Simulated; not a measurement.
An input:

Input:
```yaml
crystal:
  lattice:
    - [1.9861337261, 1.1466948414, 6.9169790886]
    - [-1.9861337261, 1.1466948414, 6.9169790886]
    - [0.0, -2.2933896829, 6.9169790886]
  atoms:
    - { symbol: Te, position: [0.9043100225, 0.9043100225, 0.9043100225] }
    - { symbol: Te, position: [0.0956899775, 0.0956899775, 0.0956899775] }
    - { symbol: Pt, position: [0.6306385548, 0.6306385548, 0.6306385548] }
    - { symbol: Pt, position: [0.3693614452, 0.3693614452, 0.3693614452] }
kpoints:
  mp_grid: { grid: [12, 12, 12] }
hamiltonian:
  xc: r2scan
  pseudopotentials: { paw: { folder: ./paw }, kind: paw }
scf:
  occupations: { method: gaussian, width: 0.05 }
relax:
  f_tol: 0.01
  max_steps: 60
  cell: { stress_tol: 0.008 }
output: { eigenvalues: true }
```

### Question
How many symmetry operations and irreducible k-points will the run report?

### Answer
12 operations, 189 of 1728 k-points.

### Question
With a cutoff of 500 eV, how many plane waves at Γ?

### Answer
2431.

It took about 13 core-minutes (a rough figure) on shared server cores.

Space group R-3m. The workflow started from a Materials Project entry (that database holds measured and hypothetical structures alike); the Crystallography Open Database files this formula in space group No. 166, but the cells were not matched. Its standing as an ambient phase is unchecked. The r²SCAN relaxation kept the symmetry of its start; its stability against distortions is not shown here. The run is not spin-polarised. A crystal of weakly bound layers computed without a dispersion correction: the cell and the soft elastic constants depend strongly on that. Scalar-relativistic: spin–orbit coupling is off unless named, which matters more the heavier the elements.

Potentials: the earlier of the program's two PAW sets. The files were generated under PBE; for other functionals the program regenerates the frozen cores, and for LDA and PBEsol the local potential too.

The program is a plane-wave DFT code.
